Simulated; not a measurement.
ZrN:
```cif
data_N4Zr4
_chemical_formula_sum 'Zr4 N4'
_space_group_name_H-M_alt 'Fm-3m'
_space_group_IT_number 225
_space_group_name_Hall '-F 4 2 3'
_cell_length_a 4.58635
_cell_length_b 4.58635
_cell_length_c 4.58635
_cell_angle_alpha 90.000
_cell_angle_beta 90.000
_cell_angle_gamma 90.000
loop_
_atom_site_label
_atom_site_type_symbol
_atom_site_symmetry_multiplicity
_atom_site_Wyckoff_symbol
_atom_site_fract_x
_atom_site_fract_y
_atom_site_fract_z
_atom_site_occupancy
Zr1 Zr 4 b 0.50000 0.50000 0.50000 1
N1 N 4 a 0.00000 0.00000 0.00000 1
```
(The calculation used a cell of 2 atoms; values per cell refer to that cell.)

Relaxed with r²SCAN.

Problem. Tabulate the valence density and the electron localisation function along the shortest Zr–N contact (2.29 Å), plane-wave PAW r²SCAN.

Solution. 

```
distance from Zr (Å)  density (e/Å³)   ELF
--------------------  --------------  ----
0.23                            4.00  0.30
0.34                            4.24  0.55
0.46                            3.97  0.72
0.57                            3.23  0.77
0.69                            2.29  0.75
0.80                            1.45  0.62
0.92                            0.87  0.37
1.03                            0.56  0.18
1.15                            0.45  0.15
1.26                            0.47  0.28
1.38                            0.60  0.55
1.49                            0.84  0.74
1.61                            1.21  0.81
1.72                            1.81  0.79
1.83                            2.59  0.71
1.95                            3.21  0.51
2.06                            3.42  0.23
```

The density is the valence pseudo-density with augmentation charge, so density and ELF within about 1 Å of a nucleus are not all-electron values.

The r²SCAN relaxation kept the symmetry of its start. The run is not spin-polarised.

Potentials: the earlier of the program's two PAW sets. The files were generated under PBE; for other functionals the program regenerates the frozen cores, and for LDA and PBEsol the local potential too.
